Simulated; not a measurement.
Simulated powder pattern, Mo Kα, λ = 0.71073 Å (kinematic, ideal powder, no thermal factors, no anomalous dispersion; the 30 strongest lines at most, above 1 %, up to 2θ = 45°):

| 2θ (°) | d (Å) | I/Imax (%) |
|---|---|---|
| 12.43 | 3.281 | 100 |
| 16.01 | 2.552 | 18 |
| 18.29 | 2.236 | 93 |
| 19.72 | 2.075 | 32 |
| 23.89 | 1.717 | 89 |
| 25.02 | 1.641 | 35 |
| 26.91 | 1.527 | 22 |
| 28.03 | 1.467 | 6.0 |
| 28.47 | 1.445 | 3.4 |
| 29.74 | 1.385 | 15 |
| 29.85 | 1.380 | 50 |
| 31.17 | 1.323 | 7.9 |
| 32.06 | 1.287 | 1.5 |
| 33.58 | 1.230 | 7.8 |
| 35.68 | 1.160 | 4.9 |
| 36.81 | 1.125 | 6.3 |
| 37.07 | 1.118 | 15 |
| 37.92 | 1.094 | 8.0 |
| 39.24 | 1.058 | 3.8 |
| 39.33 | 1.056 | 6.9 |
| 40.06 | 1.038 | 2.4 |
| 41.87 | 0.995 | 1.2 |
| 42.41 | 0.982 | 2.9 |
| 42.86 | 0.973 | 2.9 |

The pattern belongs to a structure relaxed with plane-wave PAW HSE06.

The compound is MgF2.

**Question.** Give the crystal system and the lattice parameters.

**Answer.** tetragonal, P4_2/mnm; a = 4.640 Å, c = 3.055 Å.

The HSE06 relaxation kept the symmetry of its start.

Potentials: the later of the program's two PAW sets.
